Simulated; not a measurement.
In PBE (plane waves, PAW), C in the cubic phase (Fd-3m; C on 32e) relaxes to a = 7.513 Å.

It is gapped at this level: 2.28 eV (direct). The valence maximum lies at Γ and the conduction minimum at Γ.

The bulk modulus is 159 GPa.

The start of the workflow was typed in or built on a structure type. Its sites differ from those of the usual phase in this space group: another stacking or structure type. The PBE relaxation kept the symmetry of its start; whether a distortion lowers the energy is not shown.

Potentials: the later of the program's two PAW sets.
